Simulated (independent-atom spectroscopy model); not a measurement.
# X-ray reflectivity of Ni / Cr / Sc / GaN

Simulated: specular X-ray reflectivity by Parratt recursion with Névot-Croce roughness and Henke factors; no beam divergence or background; θ is the grazing angle of incidence, not 2θ. Photon energy 10000 eV; layers from the top.

```
layer  density (g/cm³)  thickness (nm)  roughness of its top (nm)
   Ni             8.86            2.91                       0.81
   Cr             6.78            18.5                       0.59
   Sc             2.86            2.43                       0.52
  GaN             6.15       substrate                       0.69
```

(θ (°), log₁₀ R): (0.080, -0.02), (0.110, -0.03), (0.140, -0.05), (0.170, -0.06), (0.200, -0.08), (0.230, -0.10), (0.260, -0.14), (0.290, -0.26), (0.320, -0.64), (0.350, -1.18), (0.380, -0.93), (0.410, -1.15), (0.440, -1.84), (0.470, -1.70), (0.500, -1.45), (0.530, -1.59), (0.560, -2.14), (0.590, -2.58), (0.620, -2.06), (0.650, -1.96), (0.680, -2.19), (0.710, -2.86), (0.740, -3.16), (0.770, -2.60), (0.800, -2.50), (0.830, -2.74), (0.860, -3.41), (0.890, -4.04), (0.920, -3.27), (0.950, -3.12), (0.980, -3.30), (1.010, -3.88), (1.040, -5.74), (1.070, -4.12), (1.100, -3.85), (1.130, -3.97), (1.160, -4.44), (1.190, -5.76), (1.220, -5.06), (1.250, -4.66), (1.280, -4.72), (1.310, -5.14), (1.340, -6.13), (1.370, -5.54), (1.400, -5.13), (1.430, -5.09), (1.460, -5.35), (1.490, -6.19), (1.520, -6.36), (1.550, -5.48)

The reflectivity stays below one half from 0.32° on. Away from its ends the grid shows 9 minima deeper than 0.02 in log₁₀ R, and log₁₀ R is -5.5 at 1.55°.
